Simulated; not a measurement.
# How far is this TaBrF4 from the hull?

Level of theory: DFT PBE, scalar-relativistic, plane waves, PAW. All cells share a 420 eV cutoff and Γ-centred k meshes spaced at most about 0.3 Å⁻¹ (about 0.25 or finer for metals, 2π included). No spin polarisation.

Formation energies are uncorrected and refer to the elements' standard structures at the same level (F₂ as a molecule). The references include crystalline Br.

All energies are static (0 K, no zero-point motion). Weakly bound directions are ill-defined at this level, which has no dispersion term (TaBr5 C2/m, TaF5 C2/m). Spin–orbit coupling, which can matter for Ta, is left out. The reference form of Br is held partly by dispersion forces, which this level lacks.

The competitors are the elements and 6 reference phases of this chemical system (from databases or known types: BrF3, BrF5, Ta3Br7, TaBr5, TaF3, TaF5), relaxed at the same level; other known phases may be missing.

The candidate was reached from: ErAlNi4 type (Cmmm).

```cif
data_structure
_symmetry_space_group_name_H-M 'Cmmm'
_symmetry_Int_Tables_number 65
_cell_length_a 5.2632
_cell_length_b 7.4643
_cell_length_c 3.6491
_cell_angle_alpha 90.000
_cell_angle_beta 90.000
_cell_angle_gamma 90.000
_cell_volume 143.36
loop_
_atom_site_label
_atom_site_type_symbol
_atom_site_symmetry_multiplicity
_atom_site_Wyckoff_symbol
_atom_site_fract_x
_atom_site_fract_y
_atom_site_fract_z
_atom_site_occupancy
Ta1 Ta 2 d 0.00000 0.00000 0.50000 1
Br1 Br 2 b 0.50000 0.00000 0.00000 1
F1 F 4 i 0.50000 0.35825 0.00000 1
F2 F 4 f 0.25000 0.25000 0.50000 1
```

Question: Into what would it decompose?

Answer: Its formation energy is -1.818 eV/atom. The lowest competing mixture at this composition is this:

```
phase    space group             source  share of atoms  ΔE_f (eV/atom)
TaBr5  C2/m (No. 12)  Materials Project          0.2000          -0.949
 TaF5  C2/m (No. 12)  Materials Project          0.8000          -3.235
```

The mixture lies at -2.778 eV/atom, and the candidate lies 0.96 eV/atom above it. The candidate matches no cell in the subsets of the Crystallography Open Database and the Materials Project at hand. The margin is far too high for a likely synthesis.
